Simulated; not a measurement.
Computed with an electronic-structure code (plane waves, PAW, 600 eV cutoff): LDA, scalar-relativistic, no spin polarisation, 8×8×8 k-mesh, Gaussian smearing of 0.05 eV; PAW files: the program's generated set soft_2.

The calculation on XS, where X is one element, gave:

| Quantity | Value |
| --- | --- |
| Space group | F-43m (No. 216) |
| Conventional cell | a = 7.070 Å, b = 7.070 Å, c = 7.070 Å, α = 90.00°, β = 90.00°, γ = 90.00° |
| Volume | 44.17 Å³/atom |
| Band gap | 1.90 eV |
| Smallest direct gap | 2.77 eV |
| Formation energy from the elements (0 K, uncorrected) | -1.71 eV/atom |
| Bulk modulus (Birch–Murnaghan) | 30 GPa |
| Pressure derivative B0′ | 4.0 |
| Shear modulus (Hill) | 2.9 GPa |
| Young's modulus | 8.4 GPa |
| Poisson's ratio | 0.45 |
| Elastically stable | barely (least eigenvalue 2.0 GPa), so the shear moduli are uncertain |

Sites: X on 4a, S on 4d.

Task: Which element is X?
A. Ac
B. Ra
C. Th
D. Fr

Result: B. X is Ra, so the compound is RaS.

This is a trial structure: the heavier alkaline earths' oxides and chalcogenides take the rock-salt structure.

Kohn–Sham gaps of semilocal functionals lie under measured ones, often by a third or more. For elements this heavy, spin–orbit coupling would shift levels and gaps; it isn't included here.

Wall-clock times with 2 atoms in the input, where recorded: LDA single point (5 runs), 3.5 to 13 s each; LDA elastic-constant run, 75 s. They ran on 4 threads (processor not recorded). Each time covers all that its run computed. The program was a development build.
